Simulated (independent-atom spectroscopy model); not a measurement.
**Angle-resolved photoemission from 6.9 nm SiO₂ on SiC**

Simulated: angle-resolved photoelectron peak ratio of a uniform film on a substrate, with effective attenuation lengths from TPP-2M inelastic mean free paths (nominal band gaps) corrected for elastic scattering by the single-scattering albedo, Dirac-Hartree-Slater cross sections, magic-angle geometry in the dipole approximation. Angles are from the surface normal. Film SiO₂ (1.95 g/cm³) on SiC (3.21 g/cm³), photon energy 1486.7 eV, peaks O 1s (film) and C 1s (substrate).

Attenuation lengths: 2.69 nm for the film peak in the film, 3.27 nm for the substrate peak in the film and 2.32 nm in the substrate.

The ratio is R = R∞·[1 − exp(−d/(L_f cos θ))]/exp(−d/(L_s cos θ)), with L_f and L_s the first two lengths and R∞ = 2.763 the ratio of the bulk signals, which holds the third.

| emission angle (°) | film/substrate ratio |
| --- | --- |
| 0 | 21.0 |
| 10 | 21.8 |
| 20 | 24.4 |
| 30 | 29.9 |
| 40 | 41.8 |
| 45 | 53.0 |
| 50 | 72.1 |
| 55 | 108 |
